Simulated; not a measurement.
BaC2:
```xyz
3
Lattice="2.5976 1.4997 2.4627 -2.5976 1.4997 2.4627 0.0000 -2.9995 2.4627" Properties=species:S:1:pos:R:3 pbc="T T T"
Ba     0.0000     0.0000     0.0000
C      0.0000     0.0000     4.3210
C      0.0000     0.0000     3.0672
```

Relaxed with HSE06. Special points in fractions of this cell's reciprocal vectors: Γ (0.000, 0.000, 0.000); T (0.500, 0.500, 0.500); H2 (0.586, 0.414, 0.500); H0 (0.500, -0.414, 0.414); L (0.500, 0.000, 0.000); S0 (0.457, -0.457, 0.000); S2 (0.543, 0.000, 0.457); F (0.500, 0.000, 0.500).

### Question
List the band energies nearest the valence-band maximum at these points for DFT-HSE06 with PAW potentials.

### Answer
In eV from the valence-band maximum; about four levels below and three above (degenerate sets whole), none deeper than 8.9 eV; points with the same levels are listed once.

```json
[
 {"k": "Γ", "below": "-2.69 -2.23 -0.62 -0.62", "above": "2.61 2.61 6.89 6.89"},
 {"k": "T", "below": "-5.23 -3.00 -3.00 0.00", "above": "8.23 8.23 8.73 8.73"},
 {"k": "H2", "below": "-5.07 -2.85 -2.75 -0.02", "above": "7.18 7.61 8.23"},
 {"k": "L", "below": "-4.39 -1.82 -1.18 -0.78", "above": "4.33 5.22 7.05"},
 {"k": "S0", "below": "-3.66 -1.84 -1.62 -0.88", "above": "3.83 5.81 6.27"},
 {"k": "F", "below": "-3.66 -1.78 -1.65 -0.86", "above": "3.75 5.70 6.25"}
]
```

Space group R-3m. The workflow started from a Materials Project entry (that database holds measured and hypothetical structures alike); the Crystallography Open Database copy checked does not list it. Whether it is the stable phase at ambient conditions was not checked. The cell was relaxed with HSE06 under the symmetry of its start; its stability against distortions is not shown here. The hybrid was solved on a coarse mesh, the path and, where they were found, the r²SCAN edge points; its band edges are the extreme levels among these. Spin–orbit coupling is left out wherever it is not named.

Potentials: the later of the program's two PAW sets.
